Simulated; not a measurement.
Zn2SnO4:
```xyz
14
Lattice="0.0000 4.3183 4.3183 4.3183 0.0000 4.3183 4.3183 4.3183 0.0000" Properties=species:S:1:pos:R:3 pbc="T T T"
Zn     5.3978     5.3978     5.3978
Zn     5.3978     3.2387     3.2387
Zn     3.2387     5.3978     3.2387
Zn     3.2387     3.2387     5.3978
Sn     2.1591     2.1591     2.1591
Sn     0.0000     0.0000     0.0000
O      7.4924     7.4924     7.4924
O      7.4924     5.4624     5.4624
O      5.4624     7.4924     5.4624
O      5.4624     5.4624     7.4924
O      3.3032     3.3032     3.3032
O      3.3032     5.3333     5.3333
O      5.3333     3.3032     5.3333
O      5.3333     5.3333     3.3032
```

Relaxed with PBEsol. Special points in fractions of this cell's reciprocal vectors: Γ (0.000, 0.000, 0.000); X (0.500, 0.000, 0.500); U (0.625, 0.250, 0.625); K (0.375, 0.375, 0.750); L (0.500, 0.500, 0.500); W (0.500, 0.250, 0.750).

List the band energies nearest the valence-band maximum at these points for PBEsol in a plane-wave PAW code.

In eV from the valence-band maximum; about four levels below and three above (degenerate sets whole), none deeper than 8.9 eV; points with the same levels are listed once.

```json
[
 {"k": "Γ", "below": "-0.08 -0.08 -0.08 0.00 0.00", "above": "0.44 2.74 4.56 4.56 4.56"},
 {"k": "X", "below": "-0.63 -0.63 -0.11 -0.11", "above": "3.63 3.63 6.08 6.08"},
 {"k": "U", "below": "-0.91 -0.76 -0.33 -0.11", "above": "3.52 3.66 5.25"},
 {"k": "L", "below": "-0.71 -0.71 -0.39 -0.10 -0.10", "above": "2.77 3.06 5.78 5.78"},
 {"k": "W", "below": "-0.85 -0.85 -0.27 -0.27", "above": "3.65 3.65 5.49 5.49"}
]
```

Space group Fd-3m (spinel). The cell is a constructed one: a structure type filled with these elements; the Crystallography Open Database copy checked does not list it. Whether it is the stable phase at ambient conditions was not checked. The PBEsol relaxation kept the symmetry of its start; of distortions, only those at the zone centre were tested. Spin–orbit coupling is left out wherever it is not named.

Potentials: the earlier of the program's two PAW sets. The files were generated under PBE; for other functionals the program regenerates the frozen cores, and for LDA and PBEsol the local potential too.
